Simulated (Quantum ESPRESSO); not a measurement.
```xyz
6
Lattice="4.6440 0.0000 0.0000 0.0000 4.7350 0.0000 0.0000 0.0000 3.0923" Properties=species:S:1:pos:R:3 pbc="T T T"
Mg     2.3220     2.3675     1.5462
Mg     0.0000     0.0000     0.0000
F      3.6121     0.8370     1.5462
F      1.0319     3.8980     1.5462
F      1.2901     1.5305     0.0000
F      3.3539     3.2045     0.0000
```
The cell was made here from a computed Materials Project entry: F3 and its equivalents moved by 0.04 Å along (-0.93, -0.36, 0.00), space group kept. The parent is MgF2 in Pnnm; whether this form has been observed was not checked. Stability against distortions was not tested.

A lattice sum over point charges, one formal value an element (Mg +2, F -1), with no Sternheimer factor, costs far less than a self-consistent run. Taken along the main axis of each site's self-consistent tensor, it gives:

| site | V along that axis, point charges (a.u.) |
|---|---|
| Mg (atoms 1, 2) | 0.006 |
| F (atoms 3, 4, 5, 6) | -0.087 |

### Question
How do the values of a PBE PAW density (pw.x of a modified build of Quantum ESPRESSO, JTH datasets) with the all-electron reconstruction of Petrilli and co-workers compare?

### Answer
```csv
site,"Vzz, PAW (a.u.)",PAW over point charges
Mg,0.084,14
F,-0.538,6.2
```
  Cores are frozen. Against all-electron runs on small test molecules, this scheme's |Vzz| missed by −6 to +4 % (−29 % in KF) on F. Mg had no test against all-electron runs.
